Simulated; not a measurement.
A starting guess for SnSe₂:

```
CELL_PARAMETERS angstrom
      5.36489     0.00000     0.00000
      0.00000     6.54780     0.00000
      0.00000     0.00000     4.08758
ATOMIC_POSITIONS crystal
  Sn 0.00000 0.00000 0.00000
  Sn 0.50000 0.50000 0.50000
  Se 0.20040 0.37870 0.00000
  Se 0.70040 0.12130 0.50000
  Se 0.29960 0.87870 0.50000
  Se 0.79960 0.62130 0.00000
```

Q: What pressure and largest force component does the unnamed program at the PBE level (PAW) find here?

A: 11.5 GPa and 0.37 eV/Å.

Q: Cell and atoms are relaxed under the start's symmetry. What changes?

A: The volume grows by 25.2 % and the energy changes by -230 meV/atom; space group Pnnm. Structure at the end of this first relaxation, on a coarse k-mesh:
```
CELL_PARAMETERS angstrom
      5.67072     0.00000     0.00000
      0.00000     7.37969     0.00000
      0.00000     0.00000     4.29733
ATOMIC_POSITIONS crystal
  Sn 0.00000 0.00000 0.00000
  Sn 0.50000 0.50000 0.50000
  Se 0.15317 0.38434 0.00000
  Se 0.65317 0.11566 0.50000
  Se 0.34683 0.88434 0.50000
  Se 0.84683 0.61566 0.00000
```

A made-up cell: these elements were put on the sites of a structure type; neither database checked (COD, Materials Project) lists it. COD files the formula under space group No. 164, 217, so this cell is another polymorph or a model. Its standing as an ambient phase is unchecked. The cell was relaxed with PBE under the symmetry of its start; whether a distortion lowers the energy is not shown. Scalar-relativistic: spin–orbit coupling is off unless named, which matters more the heavier the elements.

Potentials: the later of the program's two PAW sets.
